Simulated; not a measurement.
W2NS2:
```xyz
5
Lattice="3.0317 0.0000 0.0000 -1.5158 2.6255 0.0000 0.0000 0.0000 38.0000" Properties=species:S:1:pos:R:3 pbc="T T F"
S      0.0000     1.7503    15.9533
W      1.5158     0.8752    17.5974
N      0.0000     0.0000    19.0000
W      0.0000     1.7503    20.4026
S      1.5158     0.8752    22.0467
```
The layer is periodic in x and y and isolated along z.

In-plane strain on the PBE-relaxed layer, atoms relaxed; plane-wave PAW PBE. Strained cells keep their symmetry and size, so buckling under compression is not allowed; words on stability below refer to the unstrained layer.

| strain x / y (%) | ΔE (meV/atom) | tension xx (N/m) | tension yy (N/m) | thickness (Å) | work function (eV) |
|---|---|---|---|---|---|
| -4 / -4 | … | … | … | … | … |
| -2 / -2 | 9.4 | -4.92 | -4.92 | 6.23 | 4.99 |
| -1 / 0 | 0.9 | -1.82 | -0.56 | 6.13 | 5.05 |
| 0 / 0 | 0.0 | 0.00 | 0.00 | 6.09 | 5.06 |
| 1 / 0 | 0.7 | 1.18 | 0.18 | 6.05 | 5.04 |
| 2 / 2 | … | … | … | … | … |
| 4 / 4 | 21.7 | 3.45 | 3.45 | 5.74 | 4.88 |

### Question
What belongs in the gaps?

### Answer

- -4 / -4, ΔE (meV/atom): 40.4
- -4 / -4, tension xx (N/m): -11.84
- -4 / -4, tension yy (N/m): -11.84
- -4 / -4, thickness (Å): 6.35
- -4 / -4, work function (eV): 4.86
- 2 / 2, ΔE (meV/atom): 6.2
- 2 / 2, tension xx (N/m): 2.90
- 2 / 2, tension yy (N/m): 2.90
- 2 / 2, thickness (Å): 5.94
- 2 / 2, work function (eV): 4.97

Space group P-3m1 (M2XT2 MXene (fcc sites)-type). The layer was typed in or built on a layer type; whether it exists free-standing was not checked. Symmetry was held in the PBE relaxation; its stability against distortions is not shown here. The workflow began spin-polarised and lost its moments. Scalar-relativistic: spin–orbit coupling is off unless named, which matters more the heavier the elements.

Potentials: the later of the program's two PAW sets.
